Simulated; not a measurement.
Input:

Nb₃Ir:
```xyz
4
Lattice="4.0567 0.0000 0.0000 0.0000 4.0567 0.0000 0.0000 0.0000 4.0567" Properties=species:S:1:pos:R:3 pbc="T T T"
Nb     0.0000     2.0284     2.0284
Nb     2.0284     2.0284     0.0000
Nb     2.0284     0.0000     2.0284
Ir     0.0000     0.0000     0.0000
```

This is the PBEsol-relaxed structure.

All from the unnamed program at the PBEsol level (PAW), unless another level is named. Estimate the bulk modulus (Birch–Murnaghan fit).

222 GPa.

What about the elastic constants (relaxed ions, GPa)?

C11 = 133, C12 = 267, C44 = 5.7.

Give the highest zone-centre frequency.

242 cm⁻¹.

Space group Pm-3m (Cu3Au type). A made-up cell: these elements were put on the sites of a structure type; neither database checked (COD, Materials Project) lists it. COD files the formula under space group No. 223. Whether it is the stable phase at ambient conditions was not checked. Symmetry was held in the PBEsol relaxation. At this level the phase is mechanically unstable. No spin polarisation was allowed. As this level gives no gap, shear constants depend on the k-mesh and smearing (Fermi–Dirac, 0.1 eV here). As this level gives no gap, phonon frequencies hold no LO–TO term and depend on the k-mesh and smearing (Fermi–Dirac, 0.1 eV here). Scalar-relativistic: spin–orbit coupling is off unless named, which matters more the heavier the elements.

Potentials: the earlier of the program's two PAW sets. The files were generated under PBE; for other functionals the program regenerates the frozen cores, and for LDA and PBEsol the local potential too.
